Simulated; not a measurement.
## Calculated coordination and 209Bi quadrupole coupling for Bi2S3

Cell: an entry of the Crystallography Open Database (COD), ions relaxed with PBE at fixed cell.

Space group Pnma (No. 62); a = 11.2690, b = 3.9717, c = 11.1290 Å.

```csv
site,Wyckoff,site symmetry,x,y,z
Bi1,4c,.m.,0.0103,0.2500,0.6751
Bi5,4c,.m.,0.3368,0.2500,0.4680
S9,4c,.m.,0.0500,0.2500,0.1293
S13,4c,.m.,0.3774,0.2500,0.0564
S17,4c,.m.,0.2165,0.2500,0.8064
```

One atom of each set is listed.

Computed with an electronic-structure code: DFT, r2SCAN, plane waves and PAW, scalar-relativistic, 500 eV cutoff, Γ-centred 3×7×3 k-points, Fermi–Dirac smearing 0.02 eV.

Q(209Bi) = -516.0 mb.

Question: Rank these Bi sites by |C_Q|, smallest first.
A. Bi1: 7 S at 2.70–3.32 Å
B. Bi5: 7 S at 2.64–3.28 Å

Answer: A (92.7 MHz, η = 0.86), B (254 MHz, η = 0.09).

Like point charges on the first shell alone (each adding as 1/d³) would give the same order.

Spin–orbit coupling is left out, which by the program's warning shifts gradients at and beside heavy atoms such as Bi by some per cent, and by up to a factor of two. Newer work puts Q(²⁰⁹Bi) near −420 mb, which would lower these couplings by about a fifth.

Timing: the run behind this (20 atoms in its input) took 2 min of wall time on 2 threads of Intel Xeon at 2.5 GHz (Skylake/Cascade Lake), with a peak memory of 2.4 GiB. Command: `dft run input.yaml --threads 2 --pin off --max-ram 5120MiB --backend cpu --events-out ev --progress --plain --runs-dir out`. The host was shared with other jobs. The program was a development build.
